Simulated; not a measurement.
SrO (rock salt, Fm-3m) at seven volumes, DFT-PBEsol with PAW potentials, scaled uniformly. One row is withheld.

```
V (Å³/atom)  P (GPa)
-----------  -------
15.291         10.96
15.795             ?
16.300          3.06
16.804          0.00
17.308         -2.60
17.812         -4.79
18.316         -6.66
```

Question: Fit the shown pressures and predict the withheld one.

Answer: P = (3/2)B₀(x^(7/2) − x^(5/2))[1 + (3/4)(B′ − 4)(x − 1)] with x = (V₀/V)^(2/3). Least squares on the six rows gives V₀ = 16.804 Å³/atom, B₀ = 93.8 GPa, B′ = 4.52. At V = 15.795, x = 1.0421 and P = 6.68 GPa. The run itself gave 6.68 GPa.

The cell was relaxed with PBEsol under the symmetry of its start.

Potentials: the earlier of the program's two PAW sets. The files were generated under PBE; for other functionals the program regenerates the frozen cores, and for LDA and PBEsol the local potential too.
